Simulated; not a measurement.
Geometry optimisation: input, command and trajectory.

```yaml
crystal:
  lattice:
    - [1.8026421148, 1.0407559102, 5.8378009064]
    - [-1.8026421148, 1.0407559102, 5.8378009064]
    - [0.0, -2.0815118204, 5.8378009064]
  atoms:
    - { symbol: Pb, position: [0.2450122662, 0.2450122662, 0.2450122662] }
    - { symbol: Pb, position: [0.7549877338, 0.7549877338, 0.7549877338] }
    - { symbol: C, position: [0.5, 0.5, 0.5] }
basis:
  ecutwfc: 420
kpoints:
  mp_grid: { grid: [12, 12, 12] }
hamiltonian:
  xc: pbesol
scf:
  occupations: { method: gaussian, width: 0.1 }
output:
  forces: true
  stress: true
  eigenvalues: true
relax:
  adjacent_minimum: "off"
  f_tol: 0.01
  max_steps: 60
  cell: { stress_tol: 0.1 }
```

```bash
dft run input.yaml --threads 1 --pin off --max-ram 2560MiB --backend cpu --events-out ev --progress --plain --runs-dir out
```

Computed with an electronic-structure code, DFT PBEsol, scalar-relativistic, plane waves, PAW.

Of 4 frames 3 are shown, positions in Å and forces in eV/Å; the SCF threshold varies from step to step. Steps run on the plane waves of an earlier cell, with a Pulay correction in the pressure. The basis is chosen afresh for the last frame, the zero of the energies, and at times for earlier ones too; energy and pressure step there, also at an unchanged geometry. The mark taken_back stands on steps that the optimiser undid.

```xyz
3
Lattice="1.8026 1.0408 5.8378 -1.8026 1.0408 5.8378 0.0000 -2.0815 5.8378" Properties=species:S:1:pos:R:3:forces:R:3 pbc="T T T" step=1 free_energy_over_end_meV_per_atom=0.06 pressure_GPa=0.24
Pb    0.0000    0.0000    4.2910    0.0000    0.0000    0.0414
Pb    0.0000    0.0000   13.2224    0.0000    0.0000   -0.0414
C     0.0000    0.0000    8.7567    0.0000    0.0000    0.0000
3
Lattice="1.8020 1.0404 5.8448 -1.8020 1.0404 5.8448 0.0000 -2.0807 5.8448" Properties=species:S:1:pos:R:3:forces:R:3 pbc="T T T" step=2 free_energy_over_end_meV_per_atom=0.76 pressure_GPa=-0.41 taken_back
Pb    0.0000    0.0000    4.3116    0.0000    0.0000   -0.1646
Pb    0.0000    0.0000   13.2229    0.0000    0.0000    0.1646
C     0.0000    0.0000    8.7672    0.0000    0.0000    0.0000
3
Lattice="1.8035 1.0413 5.8477 -1.8035 1.0413 5.8477 0.0000 -2.0825 5.8477" Properties=species:S:1:pos:R:3:forces:R:3 pbc="T T T" step=4 free_energy_over_end_meV_per_atom=0.00 pressure_GPa=0.00
Pb    0.0000    0.0000    4.2992    0.0000    0.0000   -0.0002
Pb    0.0000    0.0000   13.2439    0.0000    0.0000    0.0002
C     0.0000    0.0000    8.7715    0.0000    0.0000    0.0000
```

The run took 84 s on 1 thread of Intel(R) Xeon(R) Platinum 8259CL CPU @ 2.50GHz (Skylake/Cascade Lake) (shared host), peak memory 0.56 GiB.

Spin–orbit coupling is left out, which can shift energies with elements as heavy as these.